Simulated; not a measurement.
A starting guess for BW$_{2}$:

```xyz
6
Lattice="4.1991 0.0000 0.0000 0.0000 4.1991 0.0000 0.0000 0.0000 6.4071" Properties=species:S:1:pos:R:3 pbc="T T T"
W      0.0000     0.0000     0.0000
W      2.0995     2.0995     0.0000
W      2.0995     0.0000     1.7299
W      0.0000     2.0995     4.6772
B      2.0995     0.0000     4.4850
B      0.0000     2.0995     1.9221
```

Q: What pressure and largest force component does PBE (plane waves, PAW) find here?

A: -28.6 GPa and 0.67 eV/Å.

Q: Cell and atoms are relaxed under the start's symmetry. What changes?

A: The volume shrinks by 30.9 % and the energy changes by -1138 meV/atom; space group P4/nmm. Structure at the end of this first relaxation, on a coarse k-mesh:
```xyz
6
Lattice="3.4941 0.0000 0.0000 0.0000 3.4941 0.0000 0.0000 0.0000 6.3979" Properties=species:S:1:pos:R:3 pbc="T T T"
W      0.0000     0.0000     0.0000
W      1.7470     1.7470     0.0000
W      1.7470     0.0000     2.2998
W      0.0000     1.7470     4.0981
B      1.7470     0.0000     4.6211
B      0.0000     1.7470     1.7768
```

The cell is a constructed one: a structure type filled with these elements; neither database checked (COD, Materials Project) lists it. COD files the formula under space group No. 140, so this cell is another polymorph or a model. Its standing as an ambient phase is unchecked. Symmetry was held in the PBE relaxation; its stability against distortions is not shown here. The run is not spin-polarised. Scalar-relativistic: spin–orbit coupling is off unless named, which matters more the heavier the elements.

Potentials: the earlier of the program's two PAW sets.
